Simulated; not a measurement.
## Is this Sr₂Al₂O stable against decomposition?

Computed with an electronic-structure code, DFT PBE, scalar-relativistic, plane waves, PAW. All cells share a 420 eV cutoff and Γ-centred k meshes spaced about 0.3 Å⁻¹ or finer (0.25 for metals, 2π included). No spin polarisation.

Formation energies are uncorrected and refer to the elements' standard structures at the same level (O₂ as a molecule).

All energies are static (0 K, no zero-point motion). A magnetic state wasn't ruled out in cells without spin, among them Sr2Al2O P2/m.

The competitors are the elements and 15 reference phases of this chemical system (from databases or known types, among them Al11O18, Al2O, Al2O3, AlO2, Sr12Al14O33, Sr2Al, Sr5Al9, SrAl2), relaxed at the same level; some compounds that the part of the Crystallography Open Database at hand lists (AlO, Sr2Al6O11) aren't among them, so the margin is a lower bound.

The candidate was reached from: a relaxed cell, shaken at random and relaxed again.

```
Sr Al O
1.0
     7.90384    0.00000    0.00000
     0.00000    4.34000    0.00000
    -2.43723    0.00000    7.91774
Sr Al O
4 4 2
Direct
  0.14042 0.50000 0.80151
  0.55301 0.00000 0.80335
  0.85958 0.50000 0.19849
  0.44699 0.00000 0.19665
  0.84185 0.00000 0.52428
  0.32540 0.50000 0.46433
  0.15815 0.00000 0.47572
  0.67459 0.50000 0.53567
  0.71036 0.00000 0.09652
  0.28964 0.00000 0.90348
```

The lowest competing mixture at this composition:

```tsv
phase	space group	source	share of atoms	ΔE_f (eV/atom)
SrAl2	Imma (No. 74)	Materials Project	0.6000	-0.263
SrO	Fm-3m (No. 225)	COD	0.4000	-2.719
```

**Question.** What are the hull's energy here, the candidate's formation energy and its margin?

**Answer.** The hull lies at -1.245 eV/atom, the weighted sum of the last column. The candidate has -1.052 eV/atom, which is at least 193 meV/atom above it. The candidate matches no cell in the subsets of the Crystallography Open Database and the Materials Project at hand. Phonons aren't part of this comparison.
